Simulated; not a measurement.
NiO2:
```
CELL_PARAMETERS angstrom
      4.33652     0.00000     0.00000
      0.00000     4.37427     0.00000
      0.00000     0.00000    28.00000
ATOMIC_POSITIONS crystal
  Ni 0.00000 0.00000 0.50000
  Ni 0.50000 0.50000 0.50000
  O  0.10388 0.39316 0.48561
  O  0.89612 0.60684 0.51439
  O  0.39612 0.89316 0.48561
  O  0.60388 0.10684 0.51439
```
Free-standing layer in the xy plane with vacuum along z and no interaction between images.

Relaxed with r²SCAN+D4. DFT-r²SCAN+D4 with PAW potentials gives a gap of 0.91 eV.

Problem. What gap does HSE06 give on the same cell (PAW)?

Solution. 3.37 eV, 2.45 eV more. The hybrid was solved on a coarser mesh and at special points; its gap is the smallest among all of these.

```
k  v1 r²SCAN+D4  c1 r²SCAN+D4  v1 HSE06  c1 HSE06
-  ------------  ------------  --------  --------
Γ          0.00          1.50         ?         ?
X         -0.53          1.60         ?         ?
S         -0.86          0.91     -1.06      3.37
Y         -0.67          1.39         ?         ?
```

Problem. Top valence (v1) and lowest conduction level (c1) in eV from each method's valence maximum (which need not be a listed point): supply the withheld HSE06 values.

Solution. 
- Γ, v1 HSE06: 0.00
- Γ, c1 HSE06: 3.87
- X, v1 HSE06: -0.57
- X, c1 HSE06: 4.17
- Y, v1 HSE06: -0.71
- Y, c1 HSE06: 3.88

Cost on shared cores: the r²SCAN+D4 run (SCF on a 8×8×1 mesh, then bands and DOS) roughly 5 core-minutes, the HSE06 run (SCF on 4×4×1, then a few points) about 15 core-minutes (a rough figure); the tasks are unlike.

Space group P2_1/c (puckered pentagonal (PdSe2)-type). The layer was typed in or built on a layer type; whether it exists free-standing was not checked. The cell was relaxed with r²SCAN+D4 under the symmetry of its start; whether a distortion lowers the energy is not shown. No spin polarisation was allowed. No Hubbard U is applied.

Potentials: the later of the program's two PAW sets.
